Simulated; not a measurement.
TaRu (Cmmm), generalised stacking fault

These are results of an electronic-structure code, DFT PBEsol, scalar-relativistic, plane waves, PAW, not measurements. Cutoff 420 eV, Γ-centred 19×19×6 k-points, Gaussian smearing of 0.15 eV. Spin–orbit coupling is left out, which can shift energies with elements as heavy as these. No spin polarisation. Energies are free energies at this smearing, counted from the undisturbed cell; pressure is positive in compression.

The undisturbed cell (relaxed at this level; with this scan's settings it stands at -0.2 GPa; it needn't be the usual structure):

```
Ta Ru
1.0
    -2.13774    2.13824    0.00000
    -2.13774   -2.13824    0.00000
     0.00000    0.00000   10.16992
Ta Ru
3 3
Direct
  0.50000 0.50000 0.08332
  0.50000 0.50000 0.41665
  0.50000 0.50000 0.74998
  0.00000 0.00000 0.91665
  0.00000 0.00000 0.24998
  0.00000 0.00000 0.58332
```

The cut lies on the cell's a–b face, a (0 0 1) plane (indices in the standard cell, whose axes needn't be the Cartesian ones shown) of area 9.14 Å², between layers 1.69 Å apart. Vector c is tilted by f times 1·a + 1·b (length 4.275 Å) with the atoms' Cartesian places fixed: one unrelaxed fault a cell. The cell is metallic on the mesh throughout.

```tsv
f	γ (mJ/m²)	shear traction, the slope of γ along the slip (GPa)
0.0000	0	0.0
0.1667	1573	55.4
0.3333	?	?
0.5000	15777	0.0
```

(1) Give the withheld values.

Results:

(1) γ (mJ/m²) at f = 0.3333: 8705; shear traction, the slope of γ along the slip (GPa) at f = 0.3333: 136.8.

Run times: 3 of the runs behind this (PBEsol single point; inputs of 6 atoms) took 32 to 84 s of wall time each, on 2 threads of Intel Xeon Platinum 8375C (Ice Lake). Launch command: `dft run input.yaml --threads 2 --pin off --max-ram 5120MiB --backend cpu --events-out ev --progress --plain --runs-dir out`. The hosts were shared with other jobs. The program was a development build.
